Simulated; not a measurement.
# Property card for PtC

PtC:
```
PtC
1.0
    2.98081     0.00000     0.00000
   -1.49041     2.58146     0.00000
    0.00000     0.00000     2.84715
Pt C
1 1
Direct
  0.00000   0.00000   0.00000
  0.33333   0.66667   0.50000
```

Space group P-6m2 (No. 187); conventional cell a = 2.9808 Å, b = 2.9808 Å, c = 2.8471 Å, α = 90.00°, β = 90.00°, γ = 120.00°.

Method: PBEsol (plane waves, PAW). Structure relaxed to zero pressure with the same functional. Other levels are named where they apply.

Cell and energy:

| Property | Value |
|---|---|
| Volume per atom | 10.95 Å³ |
| Density | 15.70 g/cm³ |
| Formation energy from the elements (no fitted shifts) | 1.49 eV/atom |

Electronic structure:

| Item | Value |
|---|---|
| Electronic character | metallic (no gap) |
| Density of states at the Fermi level | 0.42 states/eV per atom (mean over ±0.08 eV) |
| Gap with spin–orbit coupling | none (metallic) |

Mechanics:

| Quantity | Value |
|---|---|
| Bulk modulus (Birch–Murnaghan fit) | 276 GPa |
| Pressure derivative B′ | 5.2 |
| Elastic constants (relaxed ions, GPa) | C11 = 356, C12 = 230, C13 = 215, C33 = 543, C44 = 52.6 |
| Mechanical stability | stable (all eigenvalues of C positive) |
| Hill bulk and shear moduli | 282 and 69.0 GPa |
| Young's modulus | 192 GPa |
| Poisson's ratio | 0.39 |
| Debye temperature from the elastic constants | 318 K |

Phonons:

| Item | Result |
|---|---|
| Highest zone-centre frequency | 303 cm⁻¹ |
| Zone-centre stability | unstable, softest mode 297i cm⁻¹ |

The start of the workflow was typed in or built on a structure type; neither database checked (COD, Materials Project) lists it. Its standing as an ambient phase is unchecked. Symmetry was held in the PBEsol relaxation. The run is not spin-polarised. Its formation energy is positive at this level, so the cell may be metastable or incomplete. As this level gives no gap, shear constants depend on the k-mesh and smearing (Fermi–Dirac, 0.1 eV here). As this level gives no gap, phonon frequencies hold no LO–TO term and depend on the k-mesh and smearing (Fermi–Dirac, 0.1 eV here). On the denser mesh and wider smearing of the elastic run this cell carries a stress of 0.3 GPa. The references are the lowest solids computed at this level, not always the standard phases. Spin–orbit coupling is left out wherever it is not named.

Potentials: the earlier of the program's two PAW sets. The files were generated under PBE; for other functionals the program regenerates the frozen cores, and for LDA and PBEsol the local potential too.
